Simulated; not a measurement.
Level of theory: DFT, PBE, scalar-relativistic, no spin polarisation; plane waves to 600 eV with PAW datasets, Γ-centred 10×10×10 mesh, 0.05 eV Gaussian smearing. The datasets are the program's generated set soft_2.

The calculation on XOsSi3, where X is one element, gave:

```yaml
Space_group: I4mm (No. 107)
Conventional_cell: a = 4.377 Å, b = 4.377 Å, c = 10.082 Å, α = 90.00°, β = 90.00°, γ = 90.00°
Volume: 19.31 Å³/atom
Band_gap: zero (metallic)
Density_of_states_at_the_Fermi_level: 0.45 states/(eV·atom)
Bader_charges: X 1.61; Os -1.58; Si -0.33, 0.15 e
f_electrons_orthogonalised_atomic_orbitals: X 0.60
Formation_energy_from_the_elements_0_K_uncorrected: -0.56 eV/atom
Bulk_modulus_Birch–Murnaghan: 113 GPa
Pressure_derivative_B0′: 4.7
```

Sites: X on 2a, Os on 2a, Si on 2a, Si on 4b.

Question: Which element is X?
A. Ra
B. Th
C. Ac
D. Pa

Answer: C. X is Ac, so the compound is AcOsSi3.

The start was a prototype's sites filled with these elements, not a measured cell.

No spin–orbit coupling, a notable omission for heavy elements. The cell is a metal with an odd number of electrons, and spin polarisation wasn't tried.

Wall times with 5 atoms in the input, where recorded: PBE fixed-volume relaxation (7 runs), 2.1 to 2.7 min each; PBE single point, 4 min. They ran on 4 threads (processor not recorded). This isn't a like-for-like benchmark. The program was a development build.
